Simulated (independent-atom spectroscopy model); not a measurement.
## X-ray reflectivity of Cr / Si

Simulated: specular X-ray reflectivity by Parratt recursion with Névot-Croce roughness and Henke factors; no beam divergence or background; θ is the grazing angle of incidence, not 2θ. Photon energy 8047.8 eV; layers from the top.

```tsv
layer	density (g/cm³)	thickness (nm)	roughness of its top (nm)
Cr	6.64	2.09	0.17
Si	2.33	substrate	0.12
```

```
θ (°)  log₁₀ R
  0.1    -0.03
 0.15    -0.05
  0.2    -0.08
 0.25    -0.65
  0.3    -0.99
 0.35    -1.21
  0.4    -1.38
 0.45    -1.52
  0.5    -1.64
 0.55    -1.75
  0.6    -1.85
 0.65    -1.95
  0.7    -2.04
 0.75    -2.13
  0.8    -2.21
 0.85    -2.30
  0.9    -2.38
 0.95    -2.46
    1    -2.54
 1.05    -2.63
  1.1    -2.71
 1.15    -2.79
  1.2    -2.88
 1.25    -2.96
  1.3    -3.05
 1.35    -3.14
  1.4    -3.24
 1.45    -3.33
  1.5    -3.43
 1.55    -3.54
  1.6    -3.65
 1.65    -3.76
  1.7    -3.89
 1.75    -4.02
  1.8    -4.16
 1.85    -4.31
  1.9    -4.47
 1.95    -4.65
    2    -4.84
 2.05    -5.04
  2.1    -5.22
 2.15    -5.34
  2.2    -5.36
 2.25    -5.29
  2.3    -5.19
 2.35    -5.08
  2.4    -4.99
 2.45    -4.91
  2.5    -4.85
 2.55    -4.79
  2.6    -4.75
 2.65    -4.72
  2.7    -4.70
 2.75    -4.68
  2.8    -4.67
 2.85    -4.67
  2.9    -4.67
 2.95    -4.68
    3    -4.69
 3.05    -4.71
```

The reflectivity stays below one half from 0.25° on. Away from its ends the grid shows 1 minimum deeper than 0.02 in log₁₀ R, and log₁₀ R is -4.7 at 3.05°.
